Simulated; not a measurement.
LaN:
```cif
data_La4N4
_chemical_formula_sum 'La4 N4'
_space_group_name_H-M_alt 'Fm-3m'
_space_group_IT_number 225
_space_group_name_Hall '-F 4 2 3'
_cell_length_a 5.31089
_cell_length_b 5.31089
_cell_length_c 5.31089
_cell_angle_alpha 90.000
_cell_angle_beta 90.000
_cell_angle_gamma 90.000
loop_
_atom_site_label
_atom_site_type_symbol
_atom_site_symmetry_multiplicity
_atom_site_Wyckoff_symbol
_atom_site_fract_x
_atom_site_fract_y
_atom_site_fract_z
_atom_site_occupancy
La1 La 4 b 0.50000 0.50000 0.50000 1
N1 N 4 a 0.00000 0.00000 0.00000 1
```
(The calculation used a cell of 2 atoms; values per cell refer to that cell.)

Relaxed with DFT-PBE with PAW potentials. Indices refer to the conventional cell of Fm-3m, a = 5.3109 Å, b = 5.3109 Å, c = 5.3109 Å, α = 90.00°, β = 90.00°, γ = 90.00°.

**Question.** Simulate the powder diffraction pattern (Cu Kα, λ = 1.54184 Å; lines above 1 %) up to 2θ = 90°.

**Answer.** Simulated powder pattern, Cu Kα, λ = 1.54184 Å (kinematic, ideal powder, no thermal factors, no anomalous dispersion; the 30 strongest lines at most, above 1 %, up to 2θ = 90°):

```json
[
 {"2θ (°)": "29.12", "d (Å)": "3.066", "I/Imax (%)": "100", "hkl": "(111)"},
 {"2θ (°)": "33.75", "d (Å)": "2.655", "I/Imax (%)": "78", "hkl": "(200)"},
 {"2θ (°)": "48.48", "d (Å)": "1.878", "I/Imax (%)": "54", "hkl": "(220)"},
 {"2θ (°)": "57.56", "d (Å)": "1.601", "I/Imax (%)": "46", "hkl": "(311)"},
 {"2θ (°)": "60.38", "d (Å)": "1.533", "I/Imax (%)": "18", "hkl": "(222)"},
 {"2θ (°)": "70.99", "d (Å)": "1.328", "I/Imax (%)": "8.4", "hkl": "(400)"},
 {"2θ (°)": "78.50", "d (Å)": "1.218", "I/Imax (%)": "19", "hkl": "(331)"},
 {"2θ (°)": "80.96", "d (Å)": "1.188", "I/Imax (%)": "24", "hkl": "(420)"}
]
```

The start of the workflow was typed in or built on a structure type; the Crystallography Open Database files this formula in space group No. 225, but the cells were not matched. Whether it is the stable phase at ambient conditions was not checked. The cell was relaxed with PBE under the symmetry of its start; its stability against distortions is not shown here. Scalar-relativistic: spin–orbit coupling is off unless named, which matters more the heavier the elements.

Potentials: the earlier of the program's two PAW sets.
